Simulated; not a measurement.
```
Pt
1.0
    2.62371     0.00000     0.00000
    0.00000     2.62371     0.00000
    0.00000     0.00000     2.62371
Pt
1
Direct
  0.00000   0.00000   0.00000
```

**Question.** Compute the reciprocal basis b1, b2, b3 (a_i·b_j = 2π δ_ij).

**Answer.** rows in 1/Å:
```
2.3948  0.0000  0.0000
0.0000  2.3948  0.0000
0.0000  0.0000  2.3948
```

Zone volume 13.73 Å⁻³.

**Question.** How many irreducible k-points remain of a Γ-centred 16×16×16 mesh, with time reversal?

**Answer.** 165 of 4096.

Cell and atoms are relaxed ones (PBE, not spin-polarised, no dispersion term). This is a model phase: the elements were set into a structure type, and it need not exist. By spglib and pymatgen, symprec 0.01 Å.
